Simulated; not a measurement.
Au (hcp, Mg type)

```yaml
crystal:
  lattice:
    - [2.83698, 0.00000, 0.00000]
    - [-1.41849, 2.45690, 0.00000]
    - [0.00000, 0.00000, 4.76197]
  atoms:
    - { symbol: Au, position: [0.33333, 0.66667, 0.25000] }
    - { symbol: Au, position: [0.66667, 0.33333, 0.75000] }
```

The slice is a (1 -1 0 0) plane (indices of the conventional cell) through the point (0.667, 0.333, 0.750) (fractional), spanned by u = [110] and v = [001] in vectors of this cell: u (2.84 Å) and v (4.76 Å, at 90° to u). It covers one period; positions are fractions (u, v).

Calculation: LDA (plane waves to 420 eV, PAW, scalar-relativistic). k mesh 19×19×10. Near the nuclei the fields are pseudised (PAW); where an atom keeps semicore shells as valence, they peak there. Au was relaxed with its symmetry unable to fall. Spin-orbit coupling is left out, though Au is heavy. The relaxation of Au began in Cmcm and ended in this group. This is one of several known forms of Au; the measured ambient cells at hand have space group No. 225.

Task: What is the ELF at the midpoint of the shortest Au–Au line in this plane (2.84 Å)?

Result: 0.2.

Task: What is the valence density on the shortest Au–Au line in this plane (2.84 Å), at its midpoint?

Result: 0.32 e/Å³.

Task: Predict the map of the electrostatic potential energy of an electron, from the cell's mean on the slice.

Result: 
```
|xxxxxxx =**= xxxxxx|
|xxxxxxx +##+ xxxxxx|
|xxxxxx :*##*: xxxxx|
|xxxxxx =#%%#= xxxxx|
|xxxxx -*%@@%*- xxxx|
|xxxx -*%@@@@%*- xxx|
|   :=*#%@@@@%#*=:  |
|==+*##%%@@@@%%##*+=|
|###%%%%%####%%%%%##|
|@@@%%##*++++*##%%@@|
|@@@%%*+-:..:-+*%%@@|
|@@@%*+:      :+*%@@|
|@@%#+:  xxxx  :+#%@|
|@@%*=  xxxxxx  =*%@|
|@%#*- xxxxxxxx -*#%|
|@%#+- xxxxxxxx -+#%|
|@%#*- xxxxxxxx -*#%|
|@@%*=  xxxxxx  =*%@|
|@@%#+:  xxxx  :+#%@|
|@@@%*+:      :+*%@@|
|@@@%%*+-:..:-+*%%@@|
|@@@%%##*++++*##%%@@|
|###%%%%%####%%%%%##|
|==+*##%%@@@@%%##*+=|
|   :=*#%@@@@%#*=:  |
|xxxx -*%@@@@%*- xxx|
|xxxxx -*%@@%*- xxxx|
|xxxxxx =#%%#= xxxxx|
|xxxxxx :*##*: xxxxx|
|xxxxxxx +##+ xxxxxx|
|xxxxxxx =**= xxxxxx|
|xxxxxxx -**- xxxxxx|
```
Scale: ten equal steps from 3.00 (start of ' ') to 11.14 (end of '@'), in the order ' .:-=+*#%@'. Values: electrostatic potential energy of an electron, from the cell's mean, in eV. The map has 19 points along u (one character each, u = 0 at the left) and 32 along v (v = 0 in the bottom row). Points within 1 Å of a nucleus are blanked (x), as the pseudised field means little there. Values under 3 eV are set to 3. The zero, the cell's mean, hangs on the PAW cores.
